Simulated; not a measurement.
An input:

Input:
```yaml
crystal:
  lattice:
    - [4.1275598758, 0.0, 0.0]
    - [0.0, 4.1275598758, 0.0]
    - [0.0, 0.0, 4.1275598758]
  atoms:
    - { symbol: K, position: [0.0, 0.0, 0.0] }
    - { symbol: Zn, position: [0.5, 0.5, 0.5] }
    - { symbol: F, position: [0.5, 0.5, 0.0] }
    - { symbol: F, position: [0.0, 0.5, 0.5] }
    - { symbol: F, position: [0.5, 0.0, 0.5] }
kpoints:
  mp_grid: { grid: [7, 7, 7] }
  band_path:
    path:
      - [[0.0, 0.0, 0.0], [0.0, 0.5, 0.0], [0.5, 0.5, 0.0], [0.0, 0.0, 0.0], [0.5, 0.5, 0.5], [0.0, 0.5, 0.0]]  # Γ-X-M-Γ-R-X
      - [[0.5, 0.5, 0.5], [0.5, 0.5, 0.0]]  # R-M
      - [VBM, CBM]
    npoints: 18
basis: { xc_grid: 2 }
hamiltonian:
  xc: pbe
  pseudopotentials: { kind: paw }
scf:
  n_extra_bands: 10
  convergence: { dr2_threshold: 0.0000000001 }
  occupations: { method: fixed }
checkpoint: { write: static.run }
output:
  forces: true
  stress: true
  eigenvalues: true
  cutoff_correction: 700 eV
  dos:
    e_range: [-15.0, 12.0]
    de: 0.05
    nscf_kmesh: { grid: [10, 10, 10] }
    projected: { site_lists: { cell: [F, K, Zn] } }
```

How many symmetry operations and irreducible k-points will the run report?

48 operations, 20 of 343 k-points.

With a cutoff of 420 eV, how many plane waves at Γ?

1357.

It took very roughly 22 core-seconds on shared server cores.

Space group Pm-3m (cubic perovskite). The cell was relaxed with PBE under the symmetry of its start.

Potentials: the later of the program's two PAW sets.

The program is a plane-wave DFT code.
